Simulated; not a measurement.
Al2ZnO4:
```
Al2ZnO4
1.0
    0.00000     4.04529     4.04529
    4.04529     0.00000     4.04529
    4.04529     4.04529     0.00000
Zn Al O
2 4 8
Direct
  0.25000   0.25000   0.25000
  0.00000   0.00000   0.00000
  0.62500   0.62500   0.62500
  0.12500   0.62500   0.62500
  0.62500   0.62500   0.12500
  0.62500   0.12500   0.62500
  0.38890   0.38890   0.38890
  0.41671   0.86110   0.86110
  0.38890   0.38890   0.83329
  0.86110   0.41671   0.86110
  0.83329   0.38890   0.38890
  0.86110   0.86110   0.86110
  0.38890   0.83329   0.38890
  0.86110   0.86110   0.41671
```

Relaxed with PBEsol. Special points in fractions of this cell's reciprocal vectors: Γ (0.000, 0.000, 0.000); X (0.500, 0.000, 0.500); U (0.625, 0.250, 0.625); K (0.375, 0.375, 0.750); L (0.500, 0.500, 0.500); W (0.500, 0.250, 0.750).

Q: List the band energies nearest the valence-band maximum at these points for plane-wave PAW PBEsol.

A: In eV from the valence-band maximum; about four levels below and three above (degenerate sets whole), none deeper than 8.9 eV; points with the same levels are listed once.

```
k                             below                     above
-  --------------------------------  ------------------------
Γ  -0.51 -0.51 -0.51 0.00 0.00 0.00  3.98 7.25 7.73 7.73 7.73
X           -0.73 -0.73 -0.53 -0.53       6.88 6.88 8.90 8.90
U           -0.93 -0.80 -0.68 -0.32            6.84 6.97 8.18
L           -0.41 -0.41 -0.31 -0.31            6.18 6.37 8.32
W           -0.70 -0.70 -0.61 -0.61       6.98 6.98 8.48 8.48
```

Space group Fd-3m (spinel). Symmetry was held in the PBEsol relaxation; of distortions, only those at the zone centre were tested.

Potentials: the later of the program's two PAW sets.
